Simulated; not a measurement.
Values for one crystal, relaxed and computed with plane-wave PAW PBEsol; other levels are named.

| Quantity | Result |
|---|---|
| Volume per atom | 18.26 Å³ |
| Electronic character | metallic (no gap) |
| Elastic constants (relaxed ions, GPa) | C11 = 406, C12 = 57.7, C44 = -18.9 |
| Mechanical stability | unstable (C has a negative eigenvalue) |
| Bulk modulus (Birch–Murnaghan fit) | 173 GPa |
| Gap with spin–orbit coupling | none (metallic) |
| Density of states at the Fermi level | 1.1 states/eV per atom (mean over ±0.08 eV) |

Task: Which compound is it?
A) ZrTa, rock salt
B) IrW, L1₀ or tetragonal B2
C) AgW, rock salt
D) AlPt, rock salt

Result: C, AgW, rock salt

Space group Fm-3m (rock salt). The start of the workflow was typed in or built on a structure type; neither database checked (COD, Materials Project) lists it. Whether it is the stable phase at ambient conditions was not checked. The cell was relaxed with PBEsol under the symmetry of its start. No spin polarisation was allowed. Its formation energy is positive at this level, so the cell may be metastable or incomplete. As this level gives no gap, shear constants depend on the k-mesh and smearing (Fermi–Dirac, 0.1 eV here). Spin–orbit coupling is left out wherever it is not named.

Potentials: the earlier of the program's two PAW sets. The files were generated under PBE; for other functionals the program regenerates the frozen cores, and for LDA and PBEsol the local potential too.
